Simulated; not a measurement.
Each is relaxed and computed with LDA (plane waves, PAW). Which is the only metal?
A) ScAs, rock salt
B) CaS, rock salt
C) AgBr, rock salt
D) CaO, rock salt

A, ScAs, rock salt. ScAs: metal; CaO: gap 3.45 eV (indirect); AgBr: gap 0.38 eV (indirect); CaS: gap 1.97 eV (indirect). Standing as an ambient phase not checked: ScAs, rock salt. All cells were relaxed under the symmetry of their starts (and spin orders); stability against distortions was not tested throughout. Rows with no word on spin ran without spin polarisation. Spin–orbit coupling is left out wherever it is not named.

Potentials: the later of the program's two PAW sets.
